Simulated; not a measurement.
An input:

Input:
```yaml
crystal:
  lattice:
    - [2.984784647, 1.7232662194, 3.9293513155]
    - [-2.984784647, 1.7232662194, 3.9293513155]
    - [0.0, -3.4465324388, 3.9293513155]
  atoms:
    - { symbol: B, position: [0.1838263355, 0.7175452035, 0.1838263355] }
    - { symbol: B, position: [0.8161736645, 0.2824547965, 0.8161736645] }
    - { symbol: B, position: [0.1838263355, 0.1838263355, 0.7175452035] }
    - { symbol: B, position: [0.8161736645, 0.8161736645, 0.2824547965] }
    - { symbol: B, position: [0.7175452035, 0.1838263355, 0.1838263355] }
    - { symbol: B, position: [0.2824547965, 0.8161736645, 0.8161736645] }
    - { symbol: B, position: [0.0132410623, 0.3262338705, 0.0132410623] }
    - { symbol: B, position: [0.9867589377, 0.6737661295, 0.9867589377] }
    - { symbol: B, position: [0.0132410623, 0.0132410623, 0.3262338705] }
    - { symbol: B, position: [0.9867589377, 0.9867589377, 0.6737661295] }
    - { symbol: B, position: [0.3262338705, 0.0132410623, 0.0132410623] }
    - { symbol: B, position: [0.6737661295, 0.9867589377, 0.9867589377] }
    - { symbol: P, position: [0.4050388824, 0.4050388824, 0.4050388824] }
    - { symbol: P, position: [0.5949611176, 0.5949611176, 0.5949611176] }
kpoints:
  mp_grid: { grid: [6, 6, 6] }
basis: { xc_grid: 2 }
hamiltonian:
  xc: pbesol
  pseudopotentials: { paw: { folder: ./paw }, kind: paw }
scf:
  occupations: { method: gaussian, width: 0.01 }
relax:
  f_tol: 0.002
  max_steps: 60
  cell: { stress_tol: 0.03 }
output: { eigenvalues: true }
```

Task: How many symmetry operations and irreducible k-points will the run report?

Result: 12 operations, 32 of 216 k-points.

Task: With a cutoff of 420 eV, how many plane waves at Γ?

Result: 2365.

It took roughly 10 core-seconds on shared server cores.

Space group R-3m. The workflow started from a Materials Project entry (that database holds measured and hypothetical structures alike); the Crystallography Open Database copy checked does not list it. Whether it is the stable phase at ambient conditions was not checked. The PBEsol relaxation kept the symmetry of its start; its stability against distortions is not shown here.

Potentials: the earlier of the program's two PAW sets. The files were generated under PBE; for other functionals the program regenerates the frozen cores, and for LDA and PBEsol the local potential too.

The program is a plane-wave DFT code.
